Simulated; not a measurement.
A starting guess for Ni:

```
CELL_PARAMETERS angstrom
      2.49184     0.00000     0.00000
      0.00000     2.49184     0.00000
      0.00000     0.00000     3.52400
ATOMIC_POSITIONS crystal
  Ni 0.00000 0.00000 0.00000
  Ni 0.50000 0.50000 0.50000
```
Starting moments (μB, in the order of the atoms Ni Ni): 0.6 -0.6.

Task: What pressure does r²SCAN (plane waves, PAW) find here?

Result: -7.7 GPa.

Task: Cell and atoms are relaxed under the start's symmetry. What changes?

Result: The volume shrinks by 3.8 % and the energy changes by -10 meV/atom; space group I4/mmm, very nearly fcc (the slight tetragonal distortion comes from the coarse mesh and isn't physical). Structure at the end of this first relaxation, on a coarse k-mesh:…
```
CELL_PARAMETERS angstrom
      2.45850     0.00000     0.00000
      0.00000     2.45850     0.00000
      0.00000     0.00000     3.48278
ATOMIC_POSITIONS crystal
  Ni 0.00000 0.00000 0.00000
  Ni 0.50000 0.50000 0.50000
```

Symmetry was held in the r²SCAN relaxation. The antiparallel starting moments were not kept: the relaxation ended ferromagnetic, with about 0.78 μB on each atom, so its results are not those of an antiferromagnet; two later runs, in a one-atom cell, were the same ferromagnet with its moment pointing either way and gave the same energy, so no other magnetic order was compared. Textbook magnetic order: ferromagnetic. For itinerant 3d metals, meta-GGAs of the SCAN family and hybrids are commonly reported to give too large moments.

Potentials: the earlier of the program's two PAW sets. The files were generated under PBE; for other functionals the program regenerates the frozen cores, and for LDA and PBEsol the local potential too.
